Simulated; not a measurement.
**Is this CsB₃C₂ stable against decomposition?**

Method: DFT PBE, scalar-relativistic, plane waves, PAW. Settings: cutoff 420 eV, Γ-centred meshes spaced at most about 0.3 Å⁻¹, and about 0.25 Å⁻¹ or finer for metals (2π included), Gaussian smearing. No spin polarisation.

Formation energies are uncorrected and refer to the elements' standard structures at the same level.

All energies are static (0 K, no zero-point motion). In CsC8 P6/mmm an odd number of electrons in the primitive cell allows no gap without spin; a larger cell or a magnetic state could open one. The reference form of C is held partly by dispersion forces, which this level lacks.

The competitors are the elements and 4 reference phases of this chemical system (from databases or known types: B13C2, B4C, B6C, CsC8), relaxed at the same level; some compounds that the Crystallography Open Database lists (CsC10) aren't among them, so the margin is a lower bound.

The candidate was reached from: ErCo3Ge2 type (P6mm) distorted into a subgroup, changed on relaxing.

```
Cs B C
1.0
     5.12893    0.00000    0.00000
     0.00000    2.25150    4.72113
     0.00000   -2.25150    4.72113
Cs B C
1 3 2
Direct
  0.50000 0.95300 0.95300
  0.00000 0.52539 0.52539
  0.00000 0.41282 0.05648
  0.00000 0.05648 0.41282
  0.00000 0.37383 0.37383
  0.00000 0.67848 0.67848
```

Question: Is it stable, and against what?

Answer: Not stable. Its formation energy is 0.164 eV/atom. The lowest competing mixture at this composition is this:

```
phase       space group             source  share of atoms  ΔE_f (eV/atom)
   Cs                 -            element          0.1406         -0.0025
  B4C        Cm (No. 8)  Materials Project          0.6250          -0.100
 CsC8  P6/mmm (No. 191)  Materials Project          0.2344          -0.052
```

The lowest database cell of Cs (-0.0025) lies slightly below the reference, hence the non-zero entry.

The mixture lies at -0.075 eV/atom, and the candidate lies at least 0.24 eV/atom above it. The candidate matches no cell in the subsets of the Crystallography Open Database and the Materials Project at hand. A phase this far over the hull is unlikely to be made. It holds B–B pairs (shortest 1.60 Å).
